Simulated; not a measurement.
Raman lines of transverse zone-centre modes from plane-wave PAW LDA:

```csv
ω (cm⁻¹),relative intensity
358,51
423,100
```

Problem. Which of these materials gives this?
A. AlNi, CsCl type
B. WS2, P6_3/mmc (W on 2c, S on 4f)
C. BaTiO3, Amm2 (Ba on 2a, Ti on 2b, O on 4e, O on 2a)
D. SnS, Pnma (Sn on 4c, S on 4c)

Solution. B, WS2, P6_3/mmc (W on 2c, S on 4f)

The LDA relaxation kept the symmetry of its start; phonons on a q-mesh show no instability. The run is not spin-polarised. A crystal of weakly bound layers computed without a dispersion correction: the cell and the soft elastic constants depend strongly on that. Scalar-relativistic: spin–orbit coupling is off unless named, which matters more the heavier the elements.

Potentials: the earlier of the program's two PAW sets. The files were generated under PBE; for other functionals the program regenerates the frozen cores, and for LDA and PBEsol the local potential too.
